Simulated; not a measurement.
# CsKMg and its competing phases

Level of theory: DFT PBE, scalar-relativistic, plane waves, PAW. Settings: cutoff 420 eV, Γ-centred meshes spaced at most about 0.3 Å⁻¹, and about 0.25 Å⁻¹ or finer for metals (2π included), Gaussian smearing. No spin polarisation.

Formation energies are uncorrected and refer to the elements' standard structures at the same level.

These are static total energies at zero pressure.

The competitors are the elements and 3 reference phases of this chemical system (from databases or known types: Cs3K, CsK2, CsK3), relaxed at the same level; other known phases may be missing.

The candidate was reached from: SrSbPt type (P-6m2).

```
CELL_PARAMETERS angstrom
6.89917 0.00000 0.00000
-3.44958 5.97485 0.00000
0.00000 0.00000 4.30050
ATOMIC_POSITIONS crystal
K 0.00000 0.00000 0.00000
Cs 0.33333 0.66667 0.50000
Mg 0.66667 0.33333 0.50000
```

Q: Is it stable, and against what?

A: Not stable. Its formation energy is 0.256 eV/atom. The lowest competing mixture at this composition is this:

| phase | space group | source | share of atoms | ΔE_f (eV/atom) |
| --- | --- | --- | --- | --- |
| Cs | - | element | 0.1667 | -0.0025 |
| Mg | - | element | 0.3333 | -0.0019 |
| CsK2 | P6_3/mmc (No. 194) | COD | 0.5000 | -0.005 |

The lowest database cells of Cs (-0.0025) and Mg (-0.0019) lie slightly below the reference, hence the non-zero entries.

The mixture lies at -0.004 eV/atom, and the candidate lies 0.26 eV/atom above it. The candidate matches no cell in the subsets of the Crystallography Open Database and the Materials Project at hand. A phase this far over the hull is unlikely to be made.
